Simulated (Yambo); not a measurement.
Yambo run on KPO2H2 (space group C2/c, No. 15). The wavefunctions come from this Quantum ESPRESSO step (PBEsol, PseudoDojo standard norm-conserving files, scalar-relativistic):

```
&CONTROL
  calculation = 'nscf'
  pseudo_dir = './pseudo'
  outdir = './out'
/
&SYSTEM
  ibrav = 0
  nat = 12
  ntyp = 4
  ecutwfc = 84.0
  ecutrho = 336.0
  occupations = 'fixed'
  force_symmorphic = .true.
  nbnd = 194
/
&ELECTRONS
  conv_thr = 1.2000000000000002e-08
  diago_full_acc = .true.
  diago_thr_init = 1e-08
/
ATOMIC_SPECIES
H 1.0080 H.upf
O 15.9990 O.upf
P 30.9738 P.upf
K 39.0983 K.upf
CELL_PARAMETERS angstrom
  3.706775000000  -3.726150000000   0.000000000000
  3.706775000000   3.726150000000   0.000000000000
 -3.109328000000   0.000000000000   6.592420000000
ATOMIC_POSITIONS crystal
H   0.810930000000   0.930530000000   0.100840000000
H   0.189070000000   0.069470000000   0.899160000000
H   0.069470000000   0.189070000000   0.399160000000
H   0.930530000000   0.810930000000   0.600840000000
O   0.832720000000   0.405740000000   0.160020000000
O   0.167280000000   0.594260000000   0.839980000000
O   0.594260000000   0.167280000000   0.339980000000
O   0.405740000000   0.832720000000   0.660020000000
P   0.817800000000   0.182200000000   0.250000000000
P   0.182200000000   0.817800000000   0.750000000000
K   0.356980000000   0.643020000000   0.250000000000
K   0.643020000000   0.356980000000   0.750000000000
K_POINTS automatic
2 2 2 0 0 0
```

Yambo input:

```
rim_cut
gw0
dyson
el_el_corr
HF_and_locXC
ppa
em1d
RandQpts= 1000000
RandGvec= 1 Ry
EXXRLvcs= 84 Ry
VXCRLvcs= 336 Ry
Chimod= "HARTREE"
% BndsRnXp
 1 | 193 |
%
NGsBlkXp= 6 Ry
% LongDrXp
 1.0 | 1.0 | 1.0 |
%
PPAPntXp= 27.2114 eV
% GbndRnge
 1 | 193 |
%
GTermKind= "BG"
DysSolver= "n"
ExtendOut
% QPkrange
 1 | 1 | 28 | 29 |
 3 | 3 | 28 | 29 |
 4 | 4 | 28 | 29 |
 5 | 5 | 28 | 29 |
 6 | 6 | 28 | 29 |
 7 | 7 | 28 | 29 |
 8 | 8 | 28 | 29 |
%
```

k points by index: 1 = Γ, 3 = (0, -0.5, 0), 4 = (0, -0.5, -0.5), 5 = (-0.5, -0.5, 0), 6 = (-0.5, -0.5, -0.5), 7 = (0.5, 0, 0), 8 = (0.5, 0, 0.5).

The o-*.qp file then holds:

```
#    K-point    Band    Eo [eV]    E [eV]    E-Eo [eV]    Vxc [eV]    Vnlxc [eV]    Sc|Eo [eV]    Sc|E [eV]    dSc/dw|Eo [eV]    Re(Z)    Im(Z)
#
    1    28    -0.093056    -1.887176    -1.794120    -16.65043    -21.66145    2.831937    3.216905    -5.838436    0.823343    -0.001148
    1    29    5.333639    6.684936    1.351297    -9.541698    -5.070802    -2.914332    -3.119598    -4.133224    0.868135    -0.883380E-3
    3    28    -0.220559    -2.015171    -1.794612    -16.64332    -21.72393    2.897285    3.285991    -5.893507    0.821973    -0.001155
    3    29    5.660539    7.018995    1.358455    -9.764788    -5.242361    -2.958675    -3.163972    -4.112077    0.868721    -0.852197E-3
    4    28    -0.096829    -1.897995    -1.801166    -16.47547    -21.44932    2.788141    3.172686    -5.809198    0.824072    -0.001153
    4    29    5.379263    6.686510    1.307248    -9.788868    -5.492818    -2.791166    -2.988802    -4.113709    0.868676    -0.831961E-3
    5    28    0.000000    -1.781242    -1.781242    -16.62197    -21.56142    2.778485    3.158211    -5.800568    0.824287    -0.001143
    5    29    4.965298    6.305227    1.339929    -8.972459    -4.477115    -2.959489    -3.155414    -3.978619    0.872438    -0.853146E-3
    6    28    -0.258857    -2.080439    -1.821583    -16.24427    -21.24867    2.793374    3.182815    -5.817229    0.823871    -0.001155
    6    29    5.804273    7.189329    1.385057    -9.638276    -5.184380    -2.859113    -3.068840    -4.120121    0.868498    -0.882973E-3
    7    28    -0.220561    -2.015061    -1.794500    -16.64333    -21.72393    2.897433    3.286098    -5.893258    0.821979    -0.001153
    7    29    5.660540    7.018928    1.358388    -9.764793    -5.242375    -2.958682    -3.164030    -4.113306    0.868687    -0.864265E-3
    8    28    -0.096826    -1.897651    -1.800824    -16.47547    -21.44932    2.788497    3.173026    -5.810075    0.824050    -0.001153
    8    29    5.379263    6.686488    1.307225    -9.788877    -5.492829    -2.791090    -2.988823    -4.115790    0.868618    -0.817160E-3
```
(The two width columns are left out.) Convergence of these settings isn't established.

Geometry of the Materials Project entry, not relaxed at this level.

The structure is a Materials Project entry; no match was found in the copy of COD used, and its stability was not checked.
